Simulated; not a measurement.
**How far is this NaCl from the hull?**

These are results of DFT PBE+D3(BJ), scalar-relativistic, plane waves, PAW, not measurements. All cells share a 420 eV cutoff and Γ-centred k meshes spaced at most about 0.3 Å⁻¹ (2π included). No spin polarisation.

Energies over the elements count from the elements' standard structures at the same level (Cl₂ as a molecule), with no fitted energy shifts.

These are static total energies at zero pressure.

The competitors are the elements and 2 reference phases of this chemical system (from databases or known types: Na2Cl, NaCl), relaxed at the same level; other known phases may be missing.

The candidate was reached from: sheets of the YCl type stacked, one a cell, changed on relaxing.

```
Na Cl
1.0
     4.48375    0.00000    0.00000
    -2.24187    3.88304    0.00000
     0.00000    0.00000    7.83747
Na Cl
2 2
Direct
  0.66667 0.33333 0.75000
  0.33333 0.66667 0.25000
  0.00000 0.00000 0.75000
  0.00000 0.00000 0.25000
```

Task: Where does it stand against these competitors?

Result: Not the lowest form: another structure of the same formula lies lower. Its formation energy is -1.689 eV/atom. The lowest competing phase at this composition is this:

| phase | space group | source | share of atoms | ΔE_f (eV/atom) |
| --- | --- | --- | --- | --- |
| NaCl | Fm-3m (No. 225) | Materials Project | 1.0000 | -1.975 |

The candidate lies 0.29 eV/atom above this phase. The candidate matches no cell in the subsets of the Crystallography Open Database and the Materials Project at hand. The margin is far too high for a likely synthesis. Shaken at random and relaxed again it fell by 210 meV/atom, so it probably isn't a firm minimum.
